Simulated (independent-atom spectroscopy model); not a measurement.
Calculated thin-foil intensities (RBEB ionisation, xraylib yields and rates) for an ideal detector. Only a fixed set of main lines is modelled (Kα, Kβ; from Sc Lℓ, Lη, Lα, Lβ1-4,6,15, Lγ1-3; from Gd Mα and Mβ, which are rough), and Siegbahn partners within 80 eV are merged at their weighted mean. Lines under 0.5 % are left out. Conditions: 200 keV beam, spectrum up to 20 keV.

**Question.** Every element of the compound shows at least one peak. Which elements are present, and in what ratio?

```
energy (keV)  relative intensity
       0.957                 4.6
       0.984                 1.9
       1.098                87.4
       1.125                39.8
       1.193                 4.9
       1.348               100.0
       1.388                35.5
       5.943                 3.8
       6.716                87.7
       6.790                 1.0
       7.471                 7.4
       7.526                38.8
       7.635                0.88
       7.653                10.2
       7.910                14.9
       8.757                 6.8
       9.072                 4.3
       9.243                80.6
      10.263                11.3
```

In this model the signal per atom, relative to the largest, is 0.874 for the peak at 1.098, 1.00 for the peak at 1.348.

**Answer.** HoGa. Assignments: 0.957 Ga Lℓ, 0.984 Ga Lη, 1.098 Ga Lα1,2, 1.125 Ga Lβ1, 1.193 Ga Lβ3,4, 1.348 Ho Mα1,2, 1.388 Ho Mβ, 5.943 Ho Lℓ, 6.716 Ho Lα1,2, 6.790 Ho Lη, 7.471 Ho Lβ4, 7.526 Ho Lβ1, 7.635 Ho Lβ6, 7.653 Ho Lβ3, 7.910 Ho Lβ2,15, 8.757 Ho Lγ1, 9.072 Ho Lγ2,3, 9.243 Ga Kα1,2, 10.263 Ga Kβ1,3. Intensity over signal per atom gives Ga 87.4/0.874 ≈ 100, Ho 100.0/1.00 ≈ 100, in the ratio 1 : 1.
